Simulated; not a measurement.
The relaxed structure here is a generated cell of Cu: the first start was made by placing the elements on the sites of a structure type, and the end was not matched to a known phase here, so it may be hypothetical. Known forms of Cu include space group No. 225.

One stationary structure of Cu. Method: r2SCAN (plane waves to 500 eV, PAW, scalar-relativistic).

```cif
data_Cu2
_chemical_formula_sum 'Cu2'
_space_group_name_H-M_alt 'P 1'
_space_group_IT_number 1
_cell_length_a 3.44897
_cell_length_b 3.44897
_cell_length_c 3.44897
_cell_angle_alpha 97.009
_cell_angle_beta 97.009
_cell_angle_gamma 139.107
loop_
_space_group_symop_operation_xyz
  'x, y, z'
loop_
_atom_site_label
_atom_site_type_symbol
_atom_site_fract_x
_atom_site_fract_y
_atom_site_fract_z
_atom_site_occupancy
Cu1 Cu 0.75000 0.25000 0.50000 1
Cu2 Cu 0.00000 0.00000 0.00000 1
```

Find the space group and the Wyckoff positions (tolerance 0.01 Å).

Space group I4₁/amd, origin choice 1 (No. 141); a = b = 4.5703 Å, c = 2.4097 Å, α = β = γ = 90.00°

| atom | site | symmetry | x | y | z |
|---|---|---|---|---|---|
| Cu | 4a | -4m2 | 0.0000 | 0.0000 | 0.0000 |

This is the AFLOW prototype A_tI4_141_a (A5, as in Sn).

Give the shortest distances between elements (the closest pairs, up to four, under 3.6 Å).

Cu–Cu 2.36 Å.

- Volume per atom: 12.58 Å³
- Band gap: zero (metallic)
- Density of states at the Fermi level: about 0.26 states/eV/atom (0.05 eV Fermi–Dirac broadening, 22×22×22 k-mesh)

No spin polarisation in the result.

The run could not lose the symmetry of its start: the end is stationary, and may be a saddle point rather than a minimum.

All atoms sit on sites fixed by symmetry, so only the cell could relax.
